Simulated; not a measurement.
InGaP$_{2}$:
```cif
data_Ga3In3P6
_chemical_formula_sum 'In3 Ga3 P6'
_space_group_name_H-M_alt 'R3m :H'
_space_group_IT_number 160
_space_group_name_Hall 'R 3 -2"'
_cell_length_a 4.05347
_cell_length_b 4.05347
_cell_length_c 19.93442
_cell_angle_alpha 90.000
_cell_angle_beta 90.000
_cell_angle_gamma 120.000
loop_
_atom_site_label
_atom_site_type_symbol
_atom_site_symmetry_multiplicity
_atom_site_Wyckoff_symbol
_atom_site_fract_x
_atom_site_fract_y
_atom_site_fract_z
_atom_site_occupancy
In1 In 3 a 0.00000 0.00000 0.50051 1
Ga1 Ga 3 a 0.00000 0.00000 0.00022 1
P1 P 3 a 0.00000 0.00000 0.11950 1
P2 P 3 a 0.00000 0.00000 0.62976 1
```
(The calculation used a cell of 4 atoms; values per cell refer to that cell.)

Relaxed with PBE.

Question: Decompose the optical modes at the zone centre into irreducible representations, and say which are infrared and Raman allowed.

Answer: Point group 3m: Γ_opt = 3A1 + 3E. Infrared: A1, E. Raman: A1, E.

Question: Assign frequencies (DFPT, the unnamed program at the PBE level (PAW); without the LO–TO term).

Answer: E 65, A1 190, E 300, A1 313, E 314, A1 339 cm⁻¹.

The first step of the workflow began from a Materials Project structure, measured or hypothetical; the Crystallography Open Database copy checked does not list it. With In and Ga taken as one species the cell has the higher symmetry F-43m, so it may be an ordered model of a mixed-site phase. Its standing as an ambient phase is unchecked. The PBE relaxation kept the symmetry of its start; of distortions, only those at the zone centre were tested. Scalar-relativistic: spin–orbit coupling is off unless named, which matters more the heavier the elements.

Potentials: the later of the program's two PAW sets.
